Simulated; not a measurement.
## How far is this Mn2B from the hull?

Theory: DFT PBE, scalar-relativistic, plane waves, PAW. All cells share a 420 eV cutoff and Γ-centred k meshes spaced at most about 0.3 Å⁻¹ (about 0.25 or finer for metals, 2π included). Spin is collinear in cells that carry moments; the others ran without spin or lost their moments.

Formation energies are uncorrected and refer to the elements' standard structures at the same level.

Temperature and zero-point effects are left out. The magnetic state reached may not be the lowest.

The competitors are the elements and 5 reference phases of this chemical system (from databases or known types: Mn2B, Mn3B4, MnB, MnB2, MnB4), relaxed at the same level; other known phases may be missing.

The candidate was reached from: random cell.

```cif
data_structure
_symmetry_space_group_name_H-M 'Immm'
_symmetry_Int_Tables_number 71
_cell_length_a 2.5247
_cell_length_b 3.8726
_cell_length_c 5.7498
_cell_angle_alpha 90.000
_cell_angle_beta 90.000
_cell_angle_gamma 90.000
_cell_volume 56.22
loop_
_atom_site_label
_atom_site_type_symbol
_atom_site_symmetry_multiplicity
_atom_site_Wyckoff_symbol
_atom_site_fract_x
_atom_site_fract_y
_atom_site_fract_z
_atom_site_occupancy
Mn1 Mn 4 i 0.50000 0.50000 0.31733 1
B1 B 2 d 0.00000 0.50000 0.00000 1
```

**Question.** Is it stable, and against what?

**Answer.** Not the lowest form: another structure of the same formula lies lower. Its formation energy is 0.026 eV/atom. The lowest competing phase at this composition is this:

```
phase    space group  source  share of atoms  ΔE_f (eV/atom)
 Mn2B  Fmmm (No. 69)     COD          1.0000          -0.398
```

The candidate lies 0.42 eV/atom above this phase. The candidate matches no cell in the subsets of the Crystallography Open Database and the Materials Project at hand. The margin is far too high for a likely synthesis. The Crystallography Open Database lists this formula in another space group (No. 140).
